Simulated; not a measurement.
An input:

Input:
```yaml
crystal:
  lattice:
    - [2.5361618332, 1.4642537171, 2.6858391368]
    - [-2.5361618332, 1.4642537171, 2.6858391368]
    - [0.0, -2.9285074342, 2.6858391368]
  atoms:
    - { symbol: Ag, position: [0.99375756, 0.99375756, 0.99375756] }
    - { symbol: N, position: [0.5750709429, 0.5750709429, 0.5750709429] }
    - { symbol: O, position: [0.4348022723, 0.4348022723, 0.8629469526] }
    - { symbol: O, position: [0.8629469526, 0.4348022723, 0.4348022723] }
    - { symbol: O, position: [0.4348022723, 0.8629469526, 0.4348022723] }
kpoints:
  mp_grid: { grid: [7, 7, 7] }
hamiltonian:
  xc: r2scan
  dispersion: d4
  pseudopotentials: { kind: paw }
scf:
  occupations: { method: gaussian, width: 0.01 }
relax:
  f_tol: 0.01
  max_steps: 60
  cell: { stress_tol: 0.03 }
output: { eigenvalues: true }
```

### Question
How many symmetry operations and irreducible k-points will the run report?

### Answer
6 operations, 44 of 343 k-points.

### Question
With a cutoff of 500 eV, how many plane waves at Γ?

### Answer
1539.

It took roughly 29 core-seconds on shared server cores. The starting structure was already relaxed to within the force tolerance, so the run needed only two steps; a start further from the minimum would cost more.

Space group R3m. The workflow started from a Materials Project entry (that database holds measured and hypothetical structures alike); the Crystallography Open Database files this formula in space group No. 160, but the cells were not matched. Its standing as an ambient phase is unchecked. Symmetry was held in the r²SCAN+D4 relaxation; its stability against distortions is not shown here. The run is not spin-polarised.

Potentials: the later of the program's two PAW sets.

The program is a plane-wave DFT code.
